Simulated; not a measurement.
## Single run: Ba$_{2}$CdReO$_{6}$

Run with:

```bash
dft run input.yaml --threads 1 --pin off --max-ram 2560MiB --backend cpu --events-out ev --progress --plain --runs-dir out
```

Input:

```yaml
crystal:
  lattice:
    - [0.0, 4.15843771, 4.15843771]
    - [4.15843771, 0.0, 4.15843771]
    - [4.15843771, 4.15843771, 0.0]
  atoms:
    - { symbol: Ba, position: [0.25, 0.25, 0.25] }
    - { symbol: Ba, position: [0.75, 0.75, 0.75] }
    - { symbol: Re, position: [0.0, 0.0, 0.0] }
    - { symbol: O, position: [0.7575, 0.2425, 0.2425] }
    - { symbol: O, position: [0.2425, 0.7575, 0.2425] }
    - { symbol: O, position: [0.2425, 0.7575, 0.7575] }
    - { symbol: O, position: [0.7575, 0.2425, 0.7575] }
    - { symbol: O, position: [0.2425, 0.2425, 0.7575] }
    - { symbol: O, position: [0.7575, 0.7575, 0.2425] }
    - { symbol: Cd, position: [0.5, 0.5, 0.5] }
  symmetry: { detect: false }
kpoints:
  mp_grid: { grid: [4, 4, 4], shift: [0, 0, 0] }
magnetization:
  spin_polarized: false
scf:
  occupations: { method: methfessel_paxton, width: 0.05 }
hamiltonian:
  pseudopotentials: { kind: paw }
  xc: r2scan
basis:
  ecutwfc: 500
output:
  forces: true
  stress: true
  eigenvalues: true
```

Origin of the cell: a known structure type with other elements, at an estimated volume, so it need not be a known compound.

Output (shortened):

```
Pseudopotentials: kind: paw
Pseudopotential: Ba, paw, valence charge 10, recommended cutoff 500 eV (meta_gga), Ba.paw
Pseudopotential: Re, paw, valence charge 15, recommended cutoff 500 eV (meta_gga), Re.paw
Pseudopotential: O, paw, valence charge 6, recommended cutoff 500 eV (meta_gga), O.paw
Pseudopotential: Cd, paw, valence charge 20, recommended cutoff 500 eV (meta_gga), Cd.paw
Functional definition: r2SCAN
  exchange = r2scan_x(k0 = k0, k1 = k1, a1 = a1)
  correlation = r2scan_c
Crystal: 10 atoms, lattice volume = 143.820 Å³
Basis set: ecut = 500 eV, 3695 PW (Γ), exchange–correlation on 180×180×180 points (64 copies of the dense FFT grid, shifted against one another)
Bands: 56, of which v1, the nominal top of the filled ones, is band 46 counted from 1 (45 counted from 0)
[… 14 lines left out …]
Initial density: superposition of atomic densities (neutral atoms: chi_scale 0, normalization atom), corrected by the library's trained network
Functional: x = r2scan, c = r2scan; τ floored in thin density (d = 2e-4 eV/Å³)
SCF iter   1: F=—  HF=-34495.601038 eV  Δρ=1.02e-2  dr2=2.04e-1  dr2_τ=4.27e-1  defer=23
SCF iter   2: F=—  HF=-34495.816610 eV  S|Δr|=    0.00e0  Δρ=5.78e-3  dr2=3.94e-2  dr2_τ=1.87e-2  defer=96
SCF iter   3: F=—  HF=-34495.812754 eV  S|Δr|=    0.00e0  Δρ=3.01e-3  dr2=1.26e-2  dr2_τ=1.07e-3  defer=96
SCF iter   4: F=—  HF=-34495.810368 eV  S|Δr|=    0.00e0  Δρ=1.18e-3  dr2=1.88e-3  dr2_τ=1.46e-4  defer=60
SCF iter   5: F=—  HF=-34495.809946 eV  S|Δr|=    0.00e0  Δρ=2.51e-4  dr2=1.72e-4  dr2_τ=7.58e-6  defer=60
SCF iter   6: F=—  HF=-34495.809919 eV  S|Δr|=    0.00e0  Δρ=7.43e-5  dr2=1.51e-5  dr2_τ=4.71e-7  defer=60
SCF iter   7: F=—  HF=-34495.810052 eV  S|Δr|=    0.00e0  Δρ=2.80e-5  dr2=1.20e-6  dr2_τ=1.04e-7  defer=60
SCF iter   8: F=—  HF=-34495.810052 eV  S|Δr|=    0.00e0  Δρ=1.72e-5  dr2=4.71e-7  dr2_τ=4.72e-8  defer=60
SCF iter   9: F=—  HF=-34495.810052 eV  S|Δr|=    0.00e0  Δρ=8.89e-6  dr2=1.40e-7  dr2_τ=1.43e-8  defer=60
SCF iter  10: F=-34495.810052 eV  HF=-34495.810052 eV  S|Δr|=    0.00e0  Δρ=2.00e-6  dr2=1.25e-8  dr2_τ=2.91e-10
SCF 1 converged in 10 iterations: F = -34495.810052 eV  dr2 = 1.25e-8
SCF converged after 10 iterations
Stability not checked: this state was not tested for a lower state beside it, because cold or Methfessel-Paxton smearing, or corrected tetrahedra, fill the levels in a way that the test cannot read (fill_not_monotonic; […]
Free energy (F): -34495.810052 eV
Harris-Foulkes:  -34495.810052 eV  (|F-HF|=7.06e-9)
Internal energy: -34495.809432 eV  (E = F + TS)
E sigma→0 (E₀):  -34495.809897 eV
Entropy (-TS):   -0.000619 eV (-0.062 meV/atom)
Fermi energy:    12.033621 eV
--- Per-component energies (eV) ---
  E_band       = -677.184735
  E_kinetic    = 2432.793923
  E_local      = -7610.863136  (includes V_loc(G=0)·N_el)
  E_nonlocal   = 481.285626
  E_hartree    = 3219.483621
  E_xc         = -1309.896511
  E_vxc        = -1514.485041  (∫ρ·V_xc dr)
  E_paw        = -24257.213223  (= ΣΔE_a)
  E_vpaw       = -994.363873  (= ΣTr[D̂ρ^β])
  E_aug_tail   = 0.005923  (compensation charges beyond the density's cutoff)
  E_vtau       = 89.479631  (kinetic-family band-sum trace: ∫τ·v_τ [+ j·A + Jᵃ·Aᵃ] dr)
  E_ewald      = -7450.319199
  E_core_change = -1.086455  (= ΣΔE_core)
  E_smearing   = -0.000619  (= −TS)
  Σ components = -34495.810052   (vs F -34495.810052, Δ=0.00e0)
--- Forces (eV/Å), atoms counted from 1 ---
  atom   1  Ba    -0.000000     0.000000     0.000000
  atom   2  Ba    -0.000000     0.000000     0.000000
  atom   3  Re     0.000005    -0.000016    -0.000007
  atom   4  O     -3.652355     0.000002     0.000001
  atom   5  O     -0.000001    -3.652357     0.000001
  atom   6  O      3.652352     0.000002     0.000001
  atom   7  O     -0.000001     3.652369     0.000001
  atom   8  O     -0.000001     0.000002    -3.652371
  atom   9  O     -0.000001     0.000002     3.652376
  atom  10  Cd     0.000003    -0.000008    -0.000004
  max |Σ_I F_I| component: 4.06e-6 eV/Å
--- Stress (GPa, compression-positive) ---
       -4.293777      -0.000000      -0.000000
       -0.000000      -4.293839      -0.000000
       -0.000000      -0.000000      -4.293909
  P = ⅓ Tr σ = -4.2938 GPa (-42.938 kbar)
```

Caveats: no moments, though an odd count or open d shells may carry them; no spin-orbit coupling, though heavy elements are present; the k mesh is coarse if the cell is a metal.

The run took 29 s on 1 thread of Intel(R) Xeon(R) 6975P-C (Granite Rapids), on a shared host, peak memory 0.94 GiB, from the program's own first density.
